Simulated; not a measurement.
**Screening candidate structures of In3Se2**

These are results of DFT PBE, scalar-relativistic, plane waves, PAW, not measurements. The screen uses 420 eV, coarse Γ-centred meshes (up to 0.6 Å⁻¹ on the start cell), Gaussian smearing of 0.2 eV, tolerances of 0.08 eV/Å and 0.8 GPa and 16 steps at most, with the symmetry of each start kept. No spin polarisation. Energies are free energies per atom, good to about 0.1 eV/atom between metallic cells, end volumes are rough, and groups of ends are read at 0.1 Å.

The candidates are structure types from databases with the species swapped, cells proposed by chemical analogy and random cells on Wyckoff sites, with guessed sizes.

```tsv
#	made from	sites	V start (Å³/atom)
1	random sites (P6/mmm)	In 3g; Se 2c	30.8
2	random sites (P4/mmm)	In 2e, 1d; Se 1c, 1b	28.8
3	proposed by analogy (I4/mmm)	In 4e, 2a; Se 4e	25.3
4	proposed by analogy (R-3m)	In 6c, 3a; Se 6c	25.3
5	random sites (Fd-3m)	In 8a, 16d; Se 16c	30.7
6	proposed by analogy (R32)	In 9e; Se 6c	25.4
7	random sites (I4/mmm)	In 2a, 4e; Se 4c	25.4
8	Cu3Te2 cell (P4mm)	In 2c, 1a; Se 1a, 1b	24.2
9	In3Ni2 cell (P-3m1)	In 2d, 1a; Se 2d	24.3
10	Br2Cl3 cell (R-3m)	In 9d; Se 6c	35.5
11	random sites (P6/mmm)	In 6i; Se 2d, 2e	30.3
12	random sites (P6mm)	In 6d; Se 3c, 1a	25.5
13	Ti3C2 cell (P6_3/mmc)	In 4f, 2a; Se 4f	23.9
14	random sites (P6/mmm)	In 3f, 2c, 1b; Se 3g, 1a	28.8
15	proposed by analogy (P-3m1)	In 2c, 1a; Se 2d	25.3
16	random sites (Pm-3m)	In 6e; Se 1b, 3d	30.2
17	random sites (P4/mmm)	In 2f, 1a; Se 2h	27.8
18	random sites (F-43m)	In 24g; Se 16e	31.2
19	random sites (P6/mmm)	In 3f; Se 2d	30.7
20	random sites (P-62m)	In 3g; Se 2e	32.2
21	random sites (P3m1)	In 1c, 1a, 1c; Se 1a, 1b	27.8
22	random sites (P6/mmm)	In 2e, 1b; Se 2d	29.2
23	random sites (P6_3/mmc)	In 6h; Se 2a, 2d	28.0
24	random sites (R-3m)	In 6c, 3a; Se 6c	30.0
25	P2Rh3 cell (P-4m2)	In 1a, 2g; Se 2g	22.9
26	Co3Ge2 cell (P-6m2)	In 2i, 1b; Se 1a, 1d	24.3
27	random sites (Fd-3m)	In 16d, 8b; Se 16c	27.9
28	proposed by analogy (P-6m2)	In 2i, 1d; Se 2g	25.3
```

Problem. What does the screen give?

Solution. The lowest end has space group R-3m (No. 166) and 27.9 Å³/atom; only candidate 4 reaches it. The lowest start before relaxing, candidate 4, is that one. 3 other ends lie within 0.1 eV/atom of it, so the top isn't resolved yet.

```csv
#,E start (eV/atom),E end (eV/atom),end group,V end (Å³/atom),finished,same end as
4,0.08,0.00,R-3m,27.9,yes,-
13,0.59,0.05,P6_3/mmc,31.5,yes,-
15,0.35,0.07,P-3m1,31.4,yes,-
28,0.26,0.08,P-6m2,31.7,yes,-
25,0.42,0.11,P-4m2,29.1,yes,-
7,0.55,0.11,I4/mmm,29.3,yes,-
9,0.39,0.13,P-3m1,29.8,yes,-
3,0.24,0.16,I4/mmm,26.5,yes,-
24,2.23,0.18,R-3m,26.8,stopped early,-
20,0.47,0.21,P-62m,39.6,yes,-
26,0.34,0.21,P-6m2,29.4,yes,-
23,1.60,0.22,P6_3/mmc,30.4,yes,-
1,2.17,0.22,P6/mmm,30.2,stopped early,-
6,0.58,0.23,R32,34.5,yes,-
12,2.93,0.23,P6mm,30.3,stopped early,-
11,2.01,0.24,P6/mmm,30.5,yes,-
19,0.54,0.27,P6/mmm,39.6,yes,-
21,5.88,0.28,P3m1,28.6,yes,-
8,0.74,0.29,P4mm,31.7,yes,-
18,1.34,0.29,F-43m,35.0,yes,-
17,3.10,0.40,P4/mmm,33.9,stopped early,-
5,0.66,0.44,Fd-3m,39.4,yes,-
2,1.14,0.45,P4/mmm,37.5,yes,-
10,1.52,0.55,R-3m,36.1,yes,-
14,1.38,0.63,P6/mmm,46.0,yes,-
22,1.63,0.73,P6/mmm,39.4,yes,-
16,8.54,0.91,Pm-3m,83.2,yes,-
27,2.11,1.37,Fd-3m,42.4,yes,-
```

Energies count from the lowest end; groups are read at 0.1 Å. Cells stopped early, at the step cap or the time limit, are upper bounds. Ends are matched loosely, so a merged end can be a slightly distorted copy, and ends listed apart can be strained forms of one structure.

The runs shown took about 35 CPU minutes on Arm Neoverse V1, a shared host. Some structure types and database cells were kept out of the candidates from the start, so a known form may be missing.
